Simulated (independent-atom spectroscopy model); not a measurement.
Simulated characterisation of YCo₂Si₂

Density 6.054 g/cm³ (from a DFT-relaxed cell); formula mass 263 g/mol; mass fractions Y 33.8 %, Co 44.8 %, Si 21.4 %.

**Neutron scattering length density.** Computed from tabulated neutron scattering lengths and cross sections; absorption goes as the wavelength, and magnetic scattering is left out.

Wavelength 1.798 Å.

- Scattering length density: 2.92 × 10⁻⁶ Å⁻²
- Critical q: 0.0121 Å⁻¹
- Absorption coefficient: 1.05 cm⁻¹
- Incoherent coefficient: 0.135 cm⁻¹
- N × coherent cross section (no crystal structure): 0.186 cm⁻¹
- 1/e length, absorption and incoherent: 8.41 mm
- X-ray scattering length density at Cu Kα (rₑNΣf₁, Henke): 45.5 × 10⁻⁶ Å⁻²

**Ion backscattering.** Calculated for a thin film: kinematic factor at the mean atomic weight, Rutherford cross section in the laboratory frame with L'Ecuyer screening, area = atoms × cross section. Energy loss, isotope splitting and nuclear resonances are left out, resolution is ideal, and atoms about as light as the ion give no peak.

Conditions: 2.3 MeV ⁴He ions, scattering angle 165°.

```tsv
energy (keV)	assignment	relative intensity	kinematic factor	cross section (b/sr)
1308	Si	25.0	0.5688	0.191
1760	Co	95.6	0.7653	0.730
1927	Y	100.0	0.8377	1.53
```
